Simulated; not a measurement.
Q: Name crystals whose computed values (the unnamed program at the PBEsol level (PAW)) fall in these windows: B₀ by P(V) fit (GPa) 340 to 440; G_Hill (GPa) 220 to 280.

A: 

```tsv
crystal	B₀ by P(V) fit (GPa)	G_Hill (GPa)
MoN, NiAs type	377	245
MoN, P6_3/mmc (Mo on 2b, Mo on 2a, N on 4f)	379	230
TaN, P-6m2 (Ta on 1b, N on 1e)	362	256
Ir, fcc (Cu type)	387	244
WN, NiAs type	410	252
```
Others may fit too.

Typed or built starts, not in the databases checked: WN, NiAs type. Not the usual ambient phase: TaN, P-6m2 (Ta on 1b, N on 1e). Standing as an ambient phase not checked: MoN, NiAs type; MoN, P6_3/mmc (Mo on 2b, Mo on 2a, N on 4f). Began spin-polarised and lost the moments: WN, NiAs type. All cells were relaxed under the symmetry of their starts (and spin orders); stability against distortions was not tested throughout. Named crystals with no word on spin ran without spin polarisation. Scalar-relativistic: spin–orbit coupling is off unless named, which matters more the heavier the elements.

Potentials: the earlier of the program's two PAW sets. The files were generated under PBE; for other functionals the program regenerates the frozen cores, and for LDA and PBEsol the local potential too.
